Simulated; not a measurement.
Ge3Br4: a first pass over candidate cells

All numbers below come from DFT PBE, scalar-relativistic, plane waves, PAW. The screen uses 420 eV, coarse Γ-centred meshes (up to 0.6 Å⁻¹ on the start cell), Gaussian smearing of 0.2 eV, tolerances of 0.08 eV/Å and 0.8 GPa and 16 steps at most, with the symmetry of each start kept. No spin polarisation. Energies are free energies per atom, good to about 0.1 eV/atom between metallic cells, end volumes are rough, and groups of ends are read at 0.1 Å.

The candidates are structure types from databases with the species swapped, cells proposed by chemical analogy and random cells on Wyckoff sites, with guessed sizes.

```csv
#,made from,sites,V start (Å³/atom)
1,random sites (P-62m),"Ge 3g; Br 3g, 1b",28.4
2,random sites (Cmmm),"Ge 4j, 2d; Br 4l, 4i",29.3
3,random sites (Im-3m),Ge 6b; Br 8c,28.5
4,random sites (P6/mmm),"Ge 2e, 1a; Br 2d, 2c",30.3
5,random sites (Cmmm),"Ge 4f, 2c; Br 8m",29.6
6,random sites (I4/mmm),"Ge 4d, 2b; Br 8j",30.4
7,random sites (I4/mmm),"Ge 4d, 2b; Br 8h",33.6
8,Zr4Al3 cell (P6/mmm),"Ge 3f; Br 2e, 2d",33.6
9,random sites (P6/mmm),"Ge 3f; Br 2d, 2c",33.5
10,W3N4 cell (Pm-3m),"Ge 3c; Br 1b, 3d",22.6
11,random sites (P4mm),"Ge 1a, 2c; Br 4f",29.9
12,random sites (P6/mmm),"Ge 1b, 2e; Br 3g, 1a",29.7
13,Si3As4 cell (P-43m),Ge 3d; Br 4e,29.9
14,random sites (P-62m),"Ge 2e, 1b; Br 3f, 1a",34.1
15,Ti3O4 cell (I4/mmm),"Ge 4d, 2b; Br 4c, 4e",24.6
16,random sites (P4/mmm),"Ge 2f, 1d; Br 4o",29.4
17,random sites (P4/mmm),"Ge 1a, 1d, 1c; Br 4n",31.0
18,random sites (P6/mmm),"Ge 3g; Br 3f, 1a",31.6
19,Nb3S4 cell (P-3m1),"Ge 2c, 1b; Br 2d, 2d",24.3
20,proposed by analogy (P-43m),Ge 3c; Br 4e,26.5
21,random sites (P6/mmm),"Ge 1a, 2d; Br 3g, 1b",33.7
22,random sites (P-6m2),"Ge 3k; Br 2h, 1d, 1a",34.2
23,random sites (R3m),"Ge 3a, 3a, 3a; Br 3a, 9b",32.7
24,random sites (I4/mmm),"Ge 2b, 4e; Br 8h",33.4
25,random sites (F-43m),"Ge 4d, 4a, 4b; Br 16e",34.3
26,Zr3Se4 cell (Cmmm),"Ge 4e, 2d; Br 4j, 4g",27.1
27,proposed by analogy (P-3m1),"Ge 2d, 1b; Br 2d, 2d",28.1
28,random sites (P-6m2),"Ge 2g, 1c; Br 3j, 1d",27.5
29,random sites (Pmmm),"Ge 2q, 1c; Br 2o, 1h, 1e",34.4
30,random sites (P-3m1),"Ge 2d, 1a; Br 3f, 1b",34.5
31,Zr3S4 cell (Cmmm),"Ge 4f, 2a; Br 4h, 4i",26.4
32,random sites (Pm-3m),"Ge 3c; Br 3d, 1a",27.9
33,random sites (P6/mmm),"Ge 1b, 2c; Br 4h",32.7
34,random sites (P6/mmm),"Ge 2c, 1b; Br 2d, 2e",29.1
35,proposed by analogy (I4/mcm),"Ge 8h, 4b; Br 16k",33.2
36,random sites (Cmmm),"Ge 4l, 2a; Br 4f, 4i",29.8
37,random sites (P6/mmm),"Ge 3f; Br 2e, 1a, 1b",32.9
38,proposed by analogy (I-43d),Ge 12a; Br 16c,26.5
39,random sites (Pm-3m),"Ge 3d; Br 3c, 1b",29.3
40,proposed by analogy (R-3m),"Ge 6c, 3b; Br 6c, 6c",28.1
```

Task: What does the screen give?

Result: The lowest end has space group P-3m1 (No. 164) and 33.4 Å³/atom; only candidate 27 reaches it. The lowest start before relaxing, candidate 27, is that one. 2 other ends lie within 0.1 eV/atom of it, so the top isn't resolved yet.

| # | E start (eV/atom) | E end (eV/atom) | end group | V end (Å³/atom) | finished | same end as |
| --- | --- | --- | --- | --- | --- | --- |
| 27 | 0.04 | 0.00 | P-3m1 | 33.4 | yes | - |
| 40 | 0.04 | 0.00 | R-3m | 33.4 | yes | - |
| 35 | 0.12 | 0.07 | I4/mcm | 41.1 | yes | - |
| 24 | 3.24 | 0.21 | I4/mmm | 34.2 | yes | - |
| 23 | 1.14 | 0.28 | R3m | 38.8 | stopped early | - |
| 15 | 0.43 | 0.33 | I4/mmm | 28.9 | yes | - |
| 26 | 0.40 | 0.34 | Cmmm | 31.0 | yes | - |
| 6 | 2.33 | 0.35 | I4/mmm | 43.9 | yes | - |
| 19 | 0.51 | 0.36 | P-3m1 | 28.1 | yes | - |
| 31 | 0.41 | 0.36 | Cmmm | 30.3 | yes | - |
| 38 | 0.50 | 0.41 | I-43d | 27.0 | yes | - |
| 10 | 0.68 | 0.42 | Pm-3m | 29.1 | yes | - |
| 3 | 0.46 | 0.43 | Im-3m | 26.3 | yes | - |
| 16 | 6.37 | 0.44 | P4/mmm | 50.4 | yes | - |
| 1 | 8.55 | 0.45 | P-62m | 35.1 | yes | - |
| 20 | 1.06 | 0.45 | P-43m | 42.0 | yes | - |
| 13 | 0.65 | 0.46 | P-43m | 41.0 | yes | 20 |
| 7 | 2.33 | 0.47 | I4/mmm | 27.7 | yes | - |
| 28 | 3.99 | 0.47 | P-6m2 | 40.9 | yes | - |
| 34 | 0.59 | 0.49 | P6/mmm | 29.2 | yes | - |
| 5 | 1.00 | 0.51 | P4/mmm | 34.1 | yes | - |
| 36 | 1.05 | 0.52 | Cmmm | 33.4 | stopped early | - |
| 30 | 1.38 | 0.57 | P-3m1 | 40.1 | yes | - |
| 8 | 0.87 | 0.59 | P6/mmm | 25.0 | yes | - |
| 2 | 0.83 | 0.60 | Cmmm | 27.3 | yes | - |
| 4 | 1.54 | 0.61 | P6/mmm | 29.3 | yes | - |
| 11 | 10.28 | 0.67 | P4mm | 42.5 | stopped early | - |
| 33 | 1.05 | 0.71 | P6/mmm | 29.7 | yes | - |
| 21 | 7.63 | 0.77 | P6/mmm | 45.6 | stopped early | - |
| 17 | 5.34 | 0.88 | P4/mmm | 48.2 | yes | - |
| 37 | 2.98 | 0.90 | P6/mmm | 48.4 | yes | - |
| 29 | 1.80 | 0.91 | Pmmm | 32.9 | yes | - |
| 12 | 3.17 | 0.92 | P6/mmm | 49.0 | yes | - |
| 18 | 1.29 | 0.92 | P6/mmm | 29.4 | yes | - |
| 39 | 0.93 | 0.93 | Pm-3m | 30.1 | yes | - |
| 32 | 0.94 | 0.93 | Pm-3m | 30.3 | yes | 39 |
| 25 | 4.65 | 0.95 | F-43m | 38.3 | yes | - |
| 22 | 2.60 | 1.06 | P-6m2 | 53.2 | yes | - |
| 9 | 4.31 | 1.20 | P6/mmm | 68.6 | yes | - |
| 14 | 2.90 | 1.22 | P6/mmm | 54.0 | yes | - |

Energies count from the lowest end; groups are read at 0.1 Å. Cells stopped early, at the step cap or the time limit, are upper bounds. Ends are matched loosely, so a merged end can be a slightly distorted copy, and ends listed apart can be strained forms of one structure.

Weakly bound directions are ill-defined at this level, which has no dispersion term (P-3m1, R-3m, I4/mcm), and this can change margins and order among such cells. The runs shown took about 87 CPU minutes on Intel(R) Xeon(R) Processor @ 2.50GHz (Skylake/Cascade Lake), a shared host. Some candidate types were left out of the draw beforehand, so a known form may be missing.
